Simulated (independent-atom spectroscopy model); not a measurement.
**Neutron scattering length density of Cs₂LiLaBr₆**

Material: Cs₂LiLaBr₆, density 3.941 g/cm³ (from a DFT-relaxed cell). Computed from tabulated neutron scattering lengths and cross sections; absorption goes as the wavelength, and magnetic scattering is left out.

Wavelength 0.5 Å.

| Quantity | Value |
| --- | --- |
| Scattering length density | 1.54 × 10⁻⁶ Å⁻² |
| Critical q | 0.00881 Å⁻¹ |
| Absorption coefficient | 0.132 cm⁻¹ |
| Incoherent coefficient | 0.00818 cm⁻¹ |
| N × coherent cross section (no crystal structure) | 0.136 cm⁻¹ |
| 1/e length, absorption and incoherent | 71.1 mm |
| X-ray scattering length density at Cu Kα (rₑNΣf₁, Henke) | 28.0 × 10⁻⁶ Å⁻² |
